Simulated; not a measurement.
RaSe, relaxed from a wurtzite start to space group P6_3/mmc (read at 0.02 Å)

Method: PBE, scalar-relativistic; no spin polarisation; PAW, 600 eV, 6×6×4 k-mesh, Gaussian smearing of 0.05 eV. The datasets are the program's generated set soft_2.

```
CELL_PARAMETERS angstrom
5.75786 0.00000 0.00000
-2.87893 4.98645 0.00000
0.00000 0.00000 6.80664
ATOMIC_POSITIONS crystal
Ra 0.66667 0.33333 0.06223
Ra 0.33333 0.66667 0.56223
Se 0.66667 0.33333 0.56297
Se 0.33333 0.66667 0.06297
```

This is a trial structure: the heavier alkaline earths' oxides and chalcogenides take the rock-salt structure.

Cell and atoms are those of this level's equilibrium.

The cell has space group P6_3mc (read at 0.01 Å). In it the stress is 0.01, 0.01, -0.02, 0.00, 0.00, 0.00 GPa and the largest force component 0.009 eV/Å. Each change below starts from this cell, without further relaxation. Stress is in GPa, positive in compression, in the order xx, yy, zz, yz, xz, xy; energies are counted from the cell above.

**Question.** One atom was moved along a Cartesian axis, and these forces appeared. Which atom, and about how far?
```
atom  Fx (eV/Å)      Fy      Fz
 Ra1      0.000  -0.059   0.009
 Ra2      0.000   0.008   0.009
 Se3      0.000   0.005  -0.009
 Se4      0.000   0.046  -0.009
```

**Answer.** Atom 1 (Ra) is moved by 0.02 Å along y; the energy changes by 0.6 meV per cell.

**Question.** What happens when atom 4 (Se) is moved by 0.05 Å along z?

**Answer.** The energy changes by 3.3 meV per cell, and the force on it along the shift is -0.125 eV/Å (−F/u = 2.51 eV/Å²). Stress: 0.00, 0.00, 0.02, 0.00, 0.00, 0.00.
```tsv
atom	Fx (eV/Å)	Fy	Fz
Ra1	0.000	0.000	0.027
Ra2	0.000	0.000	0.081
Se3	0.000	0.000	0.018
Se4	0.000	0.000	-0.125
```

**Question.** What stress follows from an engineering strain of 3 % in zz, atoms carried along?

**Answer.** -0.29, -0.29, -1.65, 0.00, 0.00, 0.00 GPa; the energy changes by 32.5 meV per cell. The gap on the mesh goes from 2.06 eV to 2.05 eV.
The change of the stress over the strain gives a clamped-atom stiffness of about 54 GPa for this component, a secant value that lies under the elastic constant in tension and over it in compression, by several per cent for each per cent of strain.
In a harmonic crystal the energy would rise by V(½Cε² − σ₀ε), with σ₀ the stress of the unstrained cell, = 30.4 meV, close to the run's value; the rest has the sign of the anharmonic part, which a secant stiffness overstates.

**Question.** What stress follows from an engineering strain of 2 % in xy, atoms carried along?

**Answer.** 0.03, 0.01, -0.01, 0.00, 0.00, -0.22 GPa; the energy changes by 2.7 meV per cell.
| atom | Fx (eV/Å) | Fy | Fz |
| --- | --- | --- | --- |
| Ra1 | 0.082 | -0.003 | 0.009 |
| Ra2 | -0.082 | 0.003 | 0.009 |
| Se3 | 0.070 | -0.003 | -0.009 |
| Se4 | -0.070 | 0.003 | -0.009 |
The change of the stress over the strain gives a clamped-atom stiffness of about 11.1 GPa for this component.
In a harmonic crystal the energy would rise by V(½Cε² − σ₀ε), with σ₀ the stress of the unstrained cell, = 2.7 meV, which matches.

Kohn–Sham gaps of semilocal functionals lie under measured ones, often by a third or more. No spin–orbit coupling, a notable omission for heavy elements.

Timing: 5 timed runs behind this (PBE single point; inputs of 4 atoms) took 15 s to 2.5 min of wall time each (median 43 s), on 2 threads of Arm Neoverse V2. Launch command: `dft run input.yaml --threads 2 --pin off --max-ram 3072MiB --backend cpu --events-out ev --progress --plain --runs-dir out`. The hosts were shared, so the times are rough. The program was a development build.
